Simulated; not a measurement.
MoP₄Si₂:
```
CELL_PARAMETERS angstrom
      3.47124     0.00000     0.00000
     -1.73562     3.00618     0.00000
      0.00000     0.00000    45.00000
ATOMIC_POSITIONS crystal
  P  0.33333 0.66667 0.39583
  Si 0.66667 0.33333 0.41858
  P  0.66667 0.33333 0.46838
  Mo 0.00000 0.00000 0.50000
  P  0.66667 0.33333 0.53162
  Si 0.66667 0.33333 0.58142
  P  0.33333 0.66667 0.60417
```
Free-standing layer in the xy plane with vacuum along z and no interaction between images.

Relaxed with PBE. Special points in fractions of this cell's reciprocal vectors: Γ (0.000, 0.000, 0.000); M (0.500, 0.000, 0.000); K (0.333, 0.333, 0.000).

Problem. List the band energies nearest the valence-band maximum at these points for PBE with spin–orbit coupling in a plane-wave PAW code.

Solution. In eV from the valence-band maximum; about four levels below and three above (degenerate sets whole), none deeper than 8.9 eV; points with the same levels are listed once.

| k | below | above |
|---|---|---|
| Γ | -1.02 -1.02 -0.32 -0.32 | 2.50 2.50 2.55 2.55 |
| M | -1.03 -1.03 -0.87 -0.87 | 1.32 1.32 1.40 1.40 |
| K | -1.79 -1.79 -0.14 0.00 | 0.61 0.61 1.38 |

Space group P-6m2 (MA2Z4 (prismatic core, outer Z over the empty site)-type). The layer was typed in or built on a layer type; whether it exists free-standing was not checked. The cell was relaxed with PBE under the symmetry of its start; its stability against distortions is not shown here. No spin polarisation was allowed.

Potentials: the later of the program's two PAW sets.
